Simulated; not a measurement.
## Is this KSr3Mg stable against decomposition?

Theory: DFT PBE, scalar-relativistic, plane waves, PAW. All cells share a 420 eV cutoff and Γ-centred k meshes spaced at most about 0.3 Å⁻¹ (about 0.25 or finer for metals, 2π included). No spin polarisation.

Energies over the elements count from the elements' standard structures at the same level, with no fitted energy shifts.

These are static total energies at zero pressure.

The competitors are the elements and 9 reference phases of this chemical system (from databases or known types, among them Sr2Mg, Sr2Mg17, Sr3Mg, Sr5Mg, Sr6Mg23, SrMg, SrMg2, SrMg3), relaxed at the same level; some compounds that the Crystallography Open Database lists (Sr9Mg38, SrMg4) aren't among them, so the margin is a lower bound.

The candidate was reached from: Sc3SnB type (Pm-3m).

```xyz
5
Lattice="6.9228 0.0000 0.0000 0.0000 6.9228 0.0000 0.0000 0.0000 6.9228" Properties=species:S:1:pos:R:3 pbc="T T T"
K     3.4614    3.4614    3.4614
Sr    0.0000    3.4614    3.4614
Sr    3.4614    0.0000    3.4614
Sr    3.4614    3.4614    0.0000
Mg    0.0000    0.0000    0.0000
```

Q: Where does it stand against these competitors?

A: Not stable. Its formation energy is 0.787 eV/atom. The lowest competing mixture at this composition is this:

```json
{"phase": "K", "space group": "-", "source": "element", "share of atoms": "0.2000", "ΔE_f (eV/atom)": "-0.0013"}
{"phase": "Sr", "space group": "-", "source": "element", "share of atoms": "0.5000", "ΔE_f (eV/atom)": "0.000"}
{"phase": "SrMg2", "space group": "P6_3/mmc (No. 194)", "source": "COD", "share of atoms": "0.3000", "ΔE_f (eV/atom)": "-0.108"}
```

The lowest database cell of K (-0.0013) lies slightly below the reference, hence the non-zero entry.

The mixture lies at -0.033 eV/atom, and the candidate lies at least 0.82 eV/atom above it. The candidate matches no cell in the subsets of the Crystallography Open Database and the Materials Project at hand. A phase this far over the hull is unlikely to be made. It has the antiperovskite type.
